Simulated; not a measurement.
input.yaml:

```yaml
crystal:
  lattice:
    - [1.7735016451, 1.0239316522, 5.74056557]
    - [-1.7735016451, 1.0239316522, 5.74056557]
    - [0.0, -2.0478633044, 5.74056557]
  atoms:
    - { symbol: Gd, position: [0.5, 0.5, 0.5], spin: 7.5 }
    - { symbol: "N", position: [0.7505068321, 0.7505068321, 0.7505068321] }
    - { symbol: "N", position: [0.2494931679, 0.2494931679, 0.2494931679] }
    - { symbol: Th, position: [0.0, 0.0, 0.0] }
basis:
  ecutwfc: 420
  ecutrho_ratio: 4
kpoints:
  mp_grid: { grid: [10, 10, 10] }
hamiltonian:
  xc: lda
scf:
  occupations: { method: gaussian, width: 0.05 }
  lower_state_search: "off"
output:
  forces: true
  stress: true
  eigenvalues: true
  populations: true
magnetization:
  spin_polarized: true
relax:
  f_tol: 0.01
  max_steps: 40
  cell: { stress_tol: 0.1, fix: [volume] }
checkpoint:
  read: start.run
```

Launched as:
```sh
dft run input.yaml --threads 4 --pin off --max-ram 4096MiB --backend cpu --events-out ev --progress --plain --runs-dir out
```

The folder start.run holds the converged state of an earlier run on the same cell; the run starts from that state's density and uses only the symmetry operations that the state has.

The chain of runs began from a structure of the Materials Project database, expanded in volume; all values here are this work's own. Such entries can be computed or ordered models and not known phases.

**Question.** Predict the main results.

**Answer.** Energy lowered by 0.0 meV/atom, pressure 0.1 GPa, gap on the mesh zero (metallic), site spin moments Gd 6.82 μB (LDA, scalar-relativistic).

What the program printed, in part:

```
Gd: projections on atomic orbitals take those of the free atom [Kr 4d10] 4f7 5s2 5p6 5d1 6s2, of charge +0.00 (hamiltonian.pseudopotentials.projection_atoms); the dataset's partial waves leave at most 2.5e-4 of an orbital's norm unspanned inside its sphere
Pseudopotentials: kind: paw
Pseudopotential: Gd, paw, valence charge 18, recommended cutoff 420 eV (normal), Gd.paw
Pseudopotential: N, paw, valence charge 5, recommended cutoff 420 eV (normal), N.paw
Pseudopotential: Th, paw, valence charge 12, recommended cutoff 420 eV (normal), Th.paw
Crystal: 4 atoms, lattice volume = 62.547 Å³
Basis set: ecut = 420 eV, 1219 PW (Γ), FFT grids on a1−a3, a2−a3, a3
Bands: 29, of which v1, the nominal top of the filled ones, is band 20 counted from 1 (19 counted from 0)
Symmetry: 12 space group operations
Space group: R-3m (ITA 166), of the structure as read, at distance tolerance 4.0e-5 Å
Magnetic group: BNS 166.97 (UNI 1327), of the structure as read, at distance tolerance 4.0e-5 Å
k-points: 116 of 1000
Initial density: read from a saved state, or passed on in memory by an earlier SCF of this step, an earlier step, the calling program or the single point that the run made first
Starting moments: Σ|m| = 7.5 μB on 1 of 4 sites; this step starts from the density that it was given
Initial wavefunctions: pseudopotential atomic-orbital guess
Functional: x = slater, c = lda
iter 1 solved again at ethr=2.10e-6 eV; its pass at ethr=3.10e-3 eV (dr2=8.38e-4 eV) is discarded
```

```
SCF iter   1: F=—  HF=-22753.897394 eV  |F-HF|=—  |Δ(HF+E_count)|=         —  Δρ=4.44e-4 (↑4.44e-4 ↓4.19e-4)  dr2=7.98e-4  dr2_m=3.66e-5  M=6.950 μB ∫|m|=7.089 μB  β_m=0.30  ethr=2.10e-6  ⟨swp⟩=3.0  Hψ=42467  notcnv=0
SCF iter   2: F=—  HF=-22753.897337 eV  |F-HF|=—  |Δ(HF+E_count)|=   5.71e-5  Δρ=3.11e-4 (↑2.96e-4 ↓3.11e-4)  dr2=4.02e-4  dr2_m=2.02e-5  M=6.951 μB ∫|m|=7.090 μB  β_m=0.59  ethr=2.00e-6  ⟨swp⟩=1.0  Hψ=6728  notcnv=0
SCF iter   3: F=—  HF=-22753.897287 eV  |F-HF|=—  |Δ(HF+E_count)|=   4.97e-5  Δρ=1.12e-4 (↑1.12e-4 ↓9.87e-5)  dr2=6.87e-5  dr2_m=7.87e-7  M=6.954 μB ∫|m|=7.091 μB  β_m=0.55  ethr=1.00e-6  ⟨swp⟩=2.4  Hψ=8859  notcnv=0
SCF iter   4: F=—  HF=-22753.897276 eV  |F-HF|=—  |Δ(HF+E_count)|=   1.07e-5  Δρ=5.93e-5 (↑3.47e-5 ↓5.93e-5)  dr2=5.93e-6  dr2_m=2.27e-7  M=6.955 μB ∫|m|=7.092 μB  β_m=0.58  ethr=1.72e-7  ⟨swp⟩=2.0  Hψ=8781  notcnv=0
SCF iter   5: F=—  HF=-22753.897275 eV  |F-HF|=—  |Δ(HF+E_count)|=   1.11e-6  Δρ=2.65e-5 (↑2.65e-5 ↓2.15e-5)  dr2=1.33e-6  dr2_m=9.65e-8  M=6.955 μB ∫|m|=7.092 μB  β_m=0.63  ethr=1.48e-8  ⟨swp⟩=2.0  Hψ=10866  notcnv=0
SCF iter   6: F=-22753.897275 eV  HF=-22753.897275 eV  |F-HF|=3.06e-10  |Δ(HF+E_count)|=   4.26e-7  Δρ=5.58e-6 (↑5.58e-6 ↓5.08e-6)  dr2=3.88e-8  dr2_m=6.90e-9  M=6.955 μB ∫|m|=7.092 μB  ethr=2.50e-10  ⟨swp⟩=4.8  Hψ=31798  notcnv=0
SCF 1 converged in 6 iterations: F = -22753.897275 eV  dr2 = 3.88e-8
relax step   1: F+E_penalty+E_count = -22753.89727480 eV  Δ(F+E_penalty+E_count) = +0.000e0 eV  max|allowed force component| = 9.201e-3 eV/Å  Δτ_max = 0.0000 Å  P = +0.117 GPa  Ω = 62.547 Å³  fix = [volume]  reactions: volume +0.117 GPa  (6 SCF iters, dr2 threshold 1.00e-7 eV, accepted)
SCF iter   1: F=—  HF=-22753.896330 eV  |F-HF|=—  |Δ(HF+E_count)|=         —  Δρ=1.17e-3 (↑9.56e-4 ↓1.17e-3)  dr2=1.23e-4  dr2_m=6.05e-4  M=6.951 μB ∫|m|=7.093 μB  β_m=0.30  ethr=3.00e-7  ⟨swp⟩=3.0  Hψ=46802  notcnv=0
SCF iter   2: F=—  HF=-22753.896431 eV  |F-HF|=—  |Δ(HF+E_count)|=   1.01e-4  Δρ=8.40e-4 (↑6.88e-4 ↓8.40e-4)  dr2=7.06e-5  dr2_m=3.12e-4  M=6.951 μB ∫|m|=7.093 μB  β_m=0.65  ethr=3.00e-7  ⟨swp⟩=1.8  Hψ=6910  notcnv=0
...
SCF 2 converged in 5 iterations: F = -22753.896537 eV  dr2 = 2.05e-7
SCF 3 converged in 9 iterations: F = -22753.897458 eV  dr2 = 7.06e-12
...
SCF iter   2: F=—  HF=-22753.897413 eV  |F-HF|=—  |Δ(HF+E_count)|=   2.45e-7  Δρ=3.35e-6 (↑3.22e-6 ↓3.35e-6)  dr2=2.58e-9  dr2_m=6.10e-11  M=6.954 μB ∫|m|=7.092 μB  β_m=0.62  ethr=1.25e-11  ⟨swp⟩=3.1  Hψ=14493  notcnv=0
SCF iter   3: F=—  HF=-22753.897413 eV  |F-HF|=—  |Δ(HF+E_count)|=   5.60e-9  Δρ=7.43e-7 (↑7.43e-7 ↓7.10e-7)  dr2=7.87e-10  dr2_m=1.90e-11  M=6.954 μB ∫|m|=7.092 μB  β_m=0.55  ethr=6.45e-12  ⟨swp⟩=2.0  Hψ=9441  notcnv=0
SCF iter   4: F=-22753.897413 eV  HF=-22753.897413 eV  |F-HF|=4.37e-11  |Δ(HF+E_count)|=  4.00e-11  Δρ=2.53e-7 (↑2.53e-7 ↓2.19e-7)  dr2=6.21e-11  dr2_m=1.20e-11  M=6.954 μB ∫|m|=7.092 μB  ethr=1.00e-12  ⟨swp⟩=5.1  Hψ=29250  notcnv=0
SCF 4 converged in 4 iterations: F = -22753.897413 eV  dr2 = 6.21e-11
```

```
SCF converged after 4 iterations
Magnetization: 6.9537 μB (23.4768 up, 16.5232 down)
Absolute magnetization: 7.0922 μB (∫|ρ↑−ρ↓|, with the PAW one-centre terms)
Per-site moments (μB) at R_I (Å): [(6.82339, 1.02953), (-0.03000, 1.02953), (-0.03000, 1.02953), (0.00489, 1.03352)]
Free energy (F): -22753.897413 eV
E sigma→0 (E₀):  -22753.896398 eV
Entropy (-TS):   -0.002031 eV (-0.508 meV/atom)
Fermi energy:    16.495845 eV
--- Per-component energies (eV) ---
  E_band       = 154.511694
  E_kinetic    = 897.843455
  E_local      = -2443.936413  (includes V_loc(G=0)·N_el)
  E_nonlocal   = 549.437472
  E_hartree    = 968.822014
  E_xc         = -742.148790
  E_vxc        = -590.457145  (∫ρ·V_xc dr)
  E_paw        = -18170.500437  (= ΣΔE_a)
  E_vpaw       = -196.019842  (= ΣTr[D̂ρ^β])
  E_aug_tail   = 0.000178  (compensation charges beyond the density's cutoff)
  E_ewald      = -3815.092861
  E_core_change = 1.680000  (= ΣΔE_core)
  E_smearing   = -0.002031  (= −TS)
--- Forces (eV/Å), atoms counted from 1 ---
  atom   1  Gd     0.00000000     0.00000000     0.00000000
  atom   2  N      0.00000000     0.00000000     0.00100673
  atom   3  N      0.00000000     0.00000000    -0.00100673
  atom   4  Th     0.00000000     0.00000000     0.00000000
--- Stress (GPa, compression-positive) ---
        0.119344       0.000000       0.000000
        0.000000       0.119344       0.000000
        0.000000       0.000000       0.134563
  P = ⅓ Tr σ = 0.1244 GPa (1.244 kbar)
--- Relaxed structure (3 steps of the walk, 2 accepted, 1 SCFs on fresh bases) ---
  F+E_penalty+E_count = -22753.89741277 eV   max|allowed force component| = 1.007e-3 eV/Å   (the final SCF, on the basis selected at the relaxed cell)
  cell:  # Å, volume = 62.5473 Å³
    - [1.77184, 1.02297, 5.75132]
    - [-1.77184, 1.02297, 5.75132]
    - [0.00000, -2.04595, 5.75132]
  atoms:
    - { symbol: Gd, position: [0.50000, 0.50000, 0.50000] }
    - { symbol: N, position: [0.75049, 0.75049, 0.75049] }
    - { symbol: N, position: [0.24951, 0.24951, 0.24951] }
    - { symbol: Th, position: [0.00000, 0.00000, 0.00000] }
--- Löwdin populations: 4 sites ---
  site symbol       q [e]    m [muB]
     0     Gd     17.4388     7.0015
     1      N      5.5294    -0.0306
     2      N      5.5294    -0.0306
     3     Th     11.4298     0.0134
```

It ran for 55 s on 4 threads of Arm Neoverse N1, on a shared host, peak memory 0.68 GiB.

Without a U the 4f levels of Gd lie too near the Fermi level, so their share of the states there, and what hangs on it, is overstated. For elements this heavy, spin–orbit coupling would shift levels and gaps; it isn't included here. Site moments are of spin, integrated over atomic spheres. No antiparallel order was tried.
